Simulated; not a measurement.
Two states of MnS

```xyz
4
Lattice="5.2904 2.6452 2.6452 2.6452 5.2904 2.6452 2.6452 2.6452 5.2904" Properties=species:S:1:pos:R:3 pbc="T T T"
Mn    0.0000    0.0000    0.0000
Mn    5.2904    5.2904    5.2904
S     2.6452    2.6452    2.6452
S     7.9356    7.9356    7.9356
```

Level: r2SCAN; 500 eV; 6×6×6 Γ-centred mesh; fermi-dirac occupations (width 0.0195 eV); the program, fixed geometry.

State A: Mn1 up, Mn2 up (collinear spin). State B: Mn1 up, Mn2 down (collinear spin).

Question: Which state is lower, and how do they differ?

Answer: State B is lower by 43.3 meV an atom at zero smearing.

```csv
state,free energy (meV/atom),largest moment in a small sphere (μB),net moment (μB/cell),gap on mesh (eV),pressure (GPa),largest force (eV/Å)
A,43.3,4.50,10.00,0.14,-3.0,0.00
B,0.0,4.39,0.00,1.92,-5.1,0.00
```

Origin: a known structure type with other elements, at an estimated volume, so it need not be a known compound.

Run times: of two timed runs behind this (inputs of 4 atoms), the shorter took 77 s of wall time and the longer 84 s, on one thread (processor not recorded). The program was a development build.
